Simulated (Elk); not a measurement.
# ZnCo (P-6m2): Fourier components of the computed spin density

```xyz
2
Lattice="2.6072 0.0000 0.0000 -1.3036 2.2579 0.0000 0.0000 0.0000 4.1717" Properties=species:S:1:pos:R:3 pbc="T T T"
Zn    1.3036    0.7526    0.0000
Co    0.0000    0.0000    2.0858
```

The source of the geometry is a structure from the Materials Project; atoms and cell stay fixed.

Functional, mesh and filling: LDA, 13×13×7 k mesh, Fermi–Dirac smearing of 0.1 eV. Elk is version 11.2.3 with local patches, all-electron APW+lo. Site moments are integrated in spheres about the atoms. Seed fields start moments on Co2↑.

Site moments (μB): Zn1 -0.03, Co2 1.27. Cell moment 1.19 μB.

F_M is the Fourier component of the spin density over the cell (no orbital part, no thermal factor), F_c that of the electron density; indices refer to the reciprocal vectors of the cell shown.

```csv
h k l,equivalent reflections,sin θ/λ (1/Å),size of F_M (μB/cell),size of F_c (e/cell)
0 0 0,1,0.000,1.194,57.00
0 0 -1,2,0.120,1.143,2.91
1 -1 0,6,0.221,0.918,21.96
0 0 -2,2,0.240,0.862,42.21
-1 1 1,12,0.252,0.825,35.86
-1 1 2,12,0.326,0.614,18.38
0 0 -3,2,0.360,0.515,2.81
-2 1 0,6,0.384,0.439,32.96
1 1 -1,12,0.402,0.407,2.67
0 -1 3,12,0.422,0.400,26.64
2 0 0,6,0.443,0.313,14.97
2 -1 -2,12,0.452,0.337,29.12
-2 2 -1,12,0.459,0.298,24.97
0 0 4,2,0.479,0.276,27.75
2 0 -2,12,0.504,0.252,13.45
1 1 3,12,0.526,0.243,2.25
1 -1 -4,12,0.528,0.230,12.88
2 0 -3,12,0.570,0.189,20.55
3 -2 0,12,0.586,0.120,11.69
-3 1 1,24,0.598,0.117,19.66
0 0 -5,2,0.599,0.130,1.94
1 1 4,12,0.614,0.152,22.08
1 2 2,24,0.633,0.107,10.84
1 -1 5,12,0.639,0.111,18.42
0 -2 -4,12,0.653,0.124,10.51
3 -3 0,6,0.664,0.057,20.47
3 0 1,12,0.675,0.058,1.62
1 2 -3,24,0.687,0.087,17.15
3 -3 2,12,0.706,0.055,19.28
1 1 5,12,0.712,0.082,1.49
0 0 -6,2,0.719,0.039,18.94
2 -2 -5,12,0.745,0.069,15.86
```

Q: One atom carries nearly all of the moment. What form factor |F_M|/|F_M(000)| does (0 0 -2) give?

A: 0.72 at sin θ/λ = 0.240 1/Å.

Elk makes no search for lower states. These are results for the start and cell typed. The real compound can order otherwise, in a larger cell, or not at all, since semilocal functionals at zero temperature often overstate magnetism.

Run time: the Elk run behind this (2 atoms in its input) needed 97 s (wall time) on 2 threads of Arm Neoverse V2. The command was `OMP_NUM_THREADS=2 elk`. The host was shared with other jobs.
